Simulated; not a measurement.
## Computed properties of CdTe

CdTe:
```xyz
4
Lattice="3.7515 2.2061 0.0000 -3.7515 2.2061 0.0000 -2.6356 0.0000 7.0679" Properties=species:S:1:pos:R:3 pbc="T T T"
Cd     1.8758     1.1031     0.0000
Cd    -3.1936     1.1031     3.5339
Te    -0.6589     1.3226     1.7670
Te    -1.9767     3.0896     5.3009
```

Space group C2/c (No. 15); conventional cell a = 7.5031 Å, b = 4.4122 Å, c = 7.5433 Å, α = γ = 90.00°, β = 110.45°.

Method: DFT-PBE with PAW potentials. The cell and atoms are relaxed at this level. Other levels are named where they apply.

**Cell and energy**

* **Volume per atom**: 29.25 Å³
* **Density**: 6.81 g/cm³
* **Formation energy from the elements (no fitted shifts)**: -0.29 eV/atom

**Electronic structure**

- Electronic character = metallic (no gap)
- Density of states at the Fermi level = 0.21 states/eV per atom (mean over ±0.08 eV)

**Mechanics**

Bulk modulus (Birch–Murnaghan fit): 31.2 GPa
Pressure derivative B′: 8.3

A made-up cell: these elements were put on the sites of a structure type; neither database checked (COD, Materials Project) lists it. It is not the phase usual at ambient conditions (space group No. 216). The PBE relaxation kept the symmetry of its start; whether a distortion lowers the energy is not shown. The references are the lowest solids computed at this level, not always the standard phases. Spin–orbit coupling is left out wherever it is not named.

Potentials: the later of the program's two PAW sets.
